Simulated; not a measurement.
ScPtN₂:
```
ScPtN2
1.0
    1.59517     0.92097     5.98634
   -1.59517     0.92097     5.98634
    0.00000    -1.84194     5.98634
Sc Pt N
1 1 2
Cartesian
  0.00000   0.00000   8.97951
  0.00000   0.00000   0.00000
  0.00000   0.00000  16.08705
  0.00000   0.00000   1.87197
```

Relaxed with PBEsol.

Task: Decompose the optical modes at the zone centre into irreducible representations, and say which are infrared and Raman allowed.

Result: Point group -3m: Γ_opt = A1g + 2A2u + Eg + 2Eu. Infrared: A2u, Eu. Raman: A1g, Eg.

Task: Assign frequencies (DFPT, the unnamed program at the PBEsol level (PAW)).

Result: Eu 128, A2u 253, Eu 341, Eg 383, A2u 592, A1g 801 cm⁻¹.

Space group R-3m. The start of the workflow was typed in or built on a structure type; neither database checked (COD, Materials Project) lists it. Whether it is the stable phase at ambient conditions was not checked. The PBEsol relaxation kept the symmetry of its start; whether a distortion lowers the energy is not shown. No spin polarisation was allowed. With an odd number of electrons in the cell and no spin polarisation, the count alone makes it a metal. As this level gives no gap, phonon frequencies hold no LO–TO term and depend on the k-mesh and smearing (Fermi–Dirac, 0.1 eV here). Scalar-relativistic: spin–orbit coupling is off unless named, which matters more the heavier the elements.

Potentials: the earlier of the program's two PAW sets. The files were generated under PBE; for other functionals the program regenerates the frozen cores, and for LDA and PBEsol the local potential too.
